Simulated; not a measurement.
AlB2 (space group P6/mmm)

```yaml
crystal:
  lattice:
    - [2.99796, 0.00000, 0.00000]
    - [-1.49898, 2.59631, 0.00000]
    - [0.00000, 0.00000, 3.26396]
  atoms:
    - { symbol: Al, position: [0.00000, 0.00000, 0.00000] }
    - { symbol: B, position: [0.66667, 0.33333, 0.50000] }
    - { symbol: B, position: [0.33333, 0.66667, 0.50000] }
```

Grid over V/V₀ and (c/a)/(c/a)₀, subscript 0 meaning the relaxed cell; the conventional c axis lies along z; no internal relaxation.

Level of theory: PBEsol (plane waves to 420 eV, PAW, scalar-relativistic). k mesh 18×18×14 (Γ-centred), Fermi-Dirac smearing 0.05 eV. Stress and pressure are positive under compression. With partly filled bands, the response to shear is sensitive to the k mesh, so small differences along c/a are uncertain. AlB2 was relaxed with its symmetry unable to fall.

```tsv
σzz (GPa)	V/V₀ = 0.920	V/V₀ = 0.947	V/V₀ = 0.973	V/V₀ = 1.000	V/V₀ = 1.027	V/V₀ = 1.053	V/V₀ = 1.080
(c/a)/(c/a)₀ = 0.920	44.6	37.9	32.0	26.7	22.0	17.8	14.1
(c/a)/(c/a)₀ = 0.947	33.1	27.0	21.5	[?]	12.4	8.7	[?]
(c/a)/(c/a)₀ = 0.973	22.5	[?]	12.0	7.7	3.9	0.6	-2.3
(c/a)/(c/a)₀ = 1.000	[?]	8.3	3.8	0.0	-3.4	-6.3	-9.0
(c/a)/(c/a)₀ = 1.027	6.0	1.2	-2.9	-6.4	-9.4	-12.0	-14.2
(c/a)/(c/a)₀ = 1.053	-1.1	[?]	-9.0	-12.1	-14.8	-17.1	-19.0
(c/a)/(c/a)₀ = 1.080	-8.0	-11.6	-14.6	-17.2	-19.5	-21.5	[?]
```

Task: Complete the blanks.

Result: 
- (c/a)/(c/a)₀ = 0.947, V/V₀ = 1.000: 16.7
- (c/a)/(c/a)₀ = 0.947, V/V₀ = 1.080: 5.3
- (c/a)/(c/a)₀ = 0.973, V/V₀ = 0.947: 16.9
- (c/a)/(c/a)₀ = 1.000, V/V₀ = 0.920: 13.4
- (c/a)/(c/a)₀ = 1.053, V/V₀ = 0.947: -5.3
- (c/a)/(c/a)₀ = 1.080, V/V₀ = 1.080: -23.2

(Under strain, the slope of the energy per volume gives the stress and its curvature an elastic modulus.)
